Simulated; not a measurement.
**How the vibrations of TaRu change with volume**

All numbers below come from DFT PBEsol, scalar-relativistic, plane waves, PAW. Settings: 420 eV plane-wave cutoff, Γ-centred 14×14×14 mesh, Fermi-Dirac smearing of 0.15 eV. No spin polarisation. Phonons by linear response, acoustic sum rule imposed.

Relaxed structure:
```cif
data_structure
_symmetry_space_group_name_H-M 'P 1'
_symmetry_Int_Tables_number 1
_cell_length_a 3.1420
_cell_length_b 3.1420
_cell_length_c 3.1420
_cell_angle_alpha 90.000
_cell_angle_beta 90.000
_cell_angle_gamma 90.000
_cell_volume 31.02
loop_
_atom_site_label
_atom_site_type_symbol
_atom_site_fract_x
_atom_site_fract_y
_atom_site_fract_z
_atom_site_occupancy
Ta1 Ta 0.50000 0.50000 0.50000 1
Ru1 Ru 0.00000 0.00000 0.00000 1
```

In a metal, frequencies depend on the k mesh and the smearing, soft modes most. Spin–orbit coupling is left out, which can shift energies with elements as heavy as these.


Question: Give the optical frequencies at Γ (cm⁻¹) at the three volumes and the mode Grüneisen parameters.

Answer:
| 0.98 V | V | 1.02 V | γ | degeneracy |
| --- | --- | --- | --- | --- |
| 155 | 146 | 136 | 3.25 | 3 |

Question: What pressures hold the two strained cells, and what bulk modulus follows?

Answer: 5.68 GPa at 0.98 V and -5.12 GPa at 1.02 V, so B = −dP/d ln V ≈ 270 GPa.

Wall time of the runs, where recorded: PBEsol single point (2 runs, 2 atoms), 4.1 s each; PBEsol cell relaxation (2 atoms), 28 s; PBEsol phonon run (3 runs), 51 to 56 s each. They ran on one thread of Arm Neoverse V1 or Intel Xeon Platinum 8175M (Skylake/Cascade Lake). Each time covers all that its run computed. The hosts were shared with other jobs. The program was a development build.
